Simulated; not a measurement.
Sr₂H₃I:
```cif
data_H3ISr2
_chemical_formula_sum 'Sr2 H3 I1'
_space_group_name_H-M_alt 'P-3m1'
_space_group_IT_number 164
_space_group_name_Hall '-P 3 2"'
_cell_length_a 4.23670
_cell_length_b 4.23670
_cell_length_c 7.67295
_cell_angle_alpha 90.000
_cell_angle_beta 90.000
_cell_angle_gamma 120.000
loop_
_atom_site_label
_atom_site_type_symbol
_atom_site_symmetry_multiplicity
_atom_site_Wyckoff_symbol
_atom_site_fract_x
_atom_site_fract_y
_atom_site_fract_z
_atom_site_occupancy
Sr1 Sr 2 d 0.33333 0.66667 0.32147 1
H1 H 1 b 0.00000 0.00000 0.50000 1
H2 H 2 d 0.66667 0.33333 0.35677 1
I1 I 1 a 0.00000 0.00000 0.00000 1
```

Relaxed at zero pressure with DFT-r²SCAN with PAW potentials.

**Question.** The volume is lowered by 3 % and shape and atoms relax at that volume. What pressure results, and how do the axes share the change?

**Answer.** 1.1 GPa; a -1.0 %, b -1.0 %, c -1.1 %; the energy rises by 2 meV/atom.

**Question.** The gap sampled on the k-mesh is 2.66 eV before. And after?

**Answer.** 2.67 eV.

**Question.** Give the new structure.

**Answer.** 
Space group P-3m1 (No. 164); a = b = 4.196 Å, c = 7.587 Å, α = β = 90.00°, γ = 120.00°

```json
[
 {"atom": "Sr", "site": "2d", "symmetry": "3m.", "x": "0.3333", "y": "0.6667", "z": "0.3209"},
 {"atom": "H", "site": "1b", "symmetry": "-3m.", "x": "0.0000", "y": "0.0000", "z": "0.5000"},
 {"atom": "H", "site": "2d", "symmetry": "3m.", "x": "0.6667", "y": "0.3333", "z": "0.3554"},
 {"atom": "I", "site": "1a", "symmetry": "-3m.", "x": "0.0000", "y": "0.0000", "z": "0.0000"}
]
```

The phase is kept; no other phase was compared at this pressure.

The workflow started from a Materials Project entry (that database holds measured and hypothetical structures alike); the Crystallography Open Database copy checked does not list it. Its standing as an ambient phase is unchecked. The cell was relaxed with r²SCAN under the symmetry of its start; its stability against distortions is not shown here. Scalar-relativistic: spin–orbit coupling is off unless named, which matters more the heavier the elements.

Potentials: the later of the program's two PAW sets.
